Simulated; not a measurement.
Relaxed NbN (rock salt):

```
CELL_PARAMETERS angstrom
      0.00000     2.20561     2.20561
      2.20561     0.00000     2.20561
      2.20561     2.20561     0.00000
ATOMIC_POSITIONS crystal
  N  0.00000 0.00000 0.00000
  Nb 0.50000 0.50000 0.50000
```

Scan: atom 2 (Nb, nearest neighbour N at 2.206 Å; its periodic images, 3.1 Å or more away, move with it) is displaced along Cartesian [110], direction (0.707, 0.707, 0.000) in Cartesian axes, by s. The other atoms stay.

Computed with r2SCAN (plane waves to 500 eV, PAW, scalar-relativistic). k mesh 15×15×15 (Γ-centred), Fermi-Dirac smearing 0.05 eV. Energies are smeared free energies. With partly filled bands, energies and forces of such displacements shift with the k mesh and the smearing. NbN is run without spin polarisation. NbN was relaxed with its symmetry unable to fall. This is a high-temperature form of NbN. ΔE is measured from the undisplaced structure. The last digit holds for this mesh only.

```tsv
s (Å)	ΔE (meV/cell)
-0.660	2110.7
-0.528	withheld
-0.396	691.7
-0.264	284.6
-0.132	63.1
0.000	0.0
0.132	63.1
0.264	284.6
0.396	691.7
0.528	withheld
0.660	2110.7
```

Question: Fit an even polynomial form (powers 2, 4, 6) to the given rows and predict ΔE at s = -0.528.

Answer: Least squares on the 9 given rows: ΔE = (3709)·s² + (5549)·s⁴ + (-6747)·s⁶, in meV/cell with s in Å; root-mean-square residual 1.65 meV/cell. At -0.528 the fit gives 1319.1 meV/cell; the calculation gives 1298.2 meV/cell, so the interpolation is off by 20.9 (+1.6 %). The quadratic term alone would give 1034.0 meV/cell.

(A displaced cell: forces are minus the slopes of the energy, force constants its curvatures, and phonons follow from these.)
